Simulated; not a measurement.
Simulated powder pattern, Cu Kα, λ = 1.54184 Å (kinematic, ideal powder, no thermal factors, no anomalous dispersion; the 30 strongest lines at most, above 1 %, up to 2θ = 90°):

| 2θ (°) | d (Å) | I/Imax (%) |
|---|---|---|
| 23.65 | 3.762 | 1.1 |
| 25.95 | 3.433 | 49 |
| 31.95 | 2.801 | 100 |
| 31.99 | 2.798 | 6.9 |
| 40.17 | 2.245 | 38 |
| 41.58 | 2.172 | 1.6 |
| 43.02 | 2.103 | 42 |
| 47.11 | 1.929 | 6.9 |
| 49.67 | 1.835 | 2.1 |
| 49.76 | 1.832 | 4.9 |
| 53.38 | 1.716 | 10.0 |
| 53.40 | 1.716 | 2.2 |
| 59.19 | 1.561 | 3.5 |
| 60.39 | 1.533 | 5.9 |
| 65.66 | 1.422 | 2.4 |
| 66.72 | 1.402 | 7.1 |
| 66.79 | 1.401 | 9.0 |
| 69.84 | 1.347 | 1.3 |
| 70.96 | 1.328 | 3.0 |
| 72.03 | 1.311 | 1.9 |
| 74.92 | 1.268 | 1.8 |
| 75.87 | 1.254 | 2.1 |
| 75.98 | 1.252 | 1.8 |
| 79.83 | 1.202 | 4.6 |
| 81.83 | 1.177 | 6.6 |
| 84.71 | 1.144 | 3.3 |
| 84.89 | 1.142 | 2.8 |
| 86.76 | 1.122 | 1.3 |

The pattern belongs to a structure relaxed with r²SCAN (plane waves, PAW).

Problem. Pick the material that matches.
A) BN, zinc blende
B) CoPtO2, R-3m (Pt on 3a, Co on 3b, O on 6c)
C) KTaO3, cubic perovskite
D) B2O3, P3_121 (B on 6c, O on 6c, O on 3a)

Solution. D, B2O3, P3_121 (B on 6c, O on 6c, O on 3a)

Problem. Give the lattice parameters.

Solution. a = 4.344 Å, c = 8.393 Å.

The first step of the workflow began from a Materials Project structure, measured or hypothetical; the Crystallography Open Database files this formula in space group No. 152, but the cells were not matched. Its standing as an ambient phase is unchecked. Symmetry was held in the r²SCAN relaxation; whether a distortion lowers the energy is not shown.

Potentials: the later of the program's two PAW sets.
